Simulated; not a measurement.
GaP in space group P4/nmm (No. 129; Ga on 2c, P on 2a) at seven volumes, PBE (plane waves, PAW), shape and atoms relaxed at each. One row is withheld.

```csv
V (Å³/atom),P (GPa)
16.923,5.14
17.481,?
18.039,1.42
18.597,0.00
19.155,-1.21
19.713,-1.89
20.271,-2.34
```

Fit the shown pressures and predict the withheld one.

P = (3/2)B₀(x^(7/2) − x^(5/2))[1 + (3/4)(B′ − 4)(x − 1)] with x = (V₀/V)^(2/3). Least squares on the six rows gives V₀ = 18.583 Å³/atom, B₀ = 39.1 GPa, B′ = 7.55. At V = 17.481, x = 1.0416 and P = 3.00 GPa. The run itself gave 2.94 GPa.

The cell is a constructed one: a structure type filled with these elements; neither database checked (COD, Materials Project) lists it. It is not the phase usual at ambient conditions (space group No. 216). The PBE relaxation kept the symmetry of its start; whether a distortion lowers the energy is not shown. No dispersion correction was used. Scalar-relativistic: spin–orbit coupling is off unless named, which matters more the heavier the elements.

Potentials: the later of the program's two PAW sets.
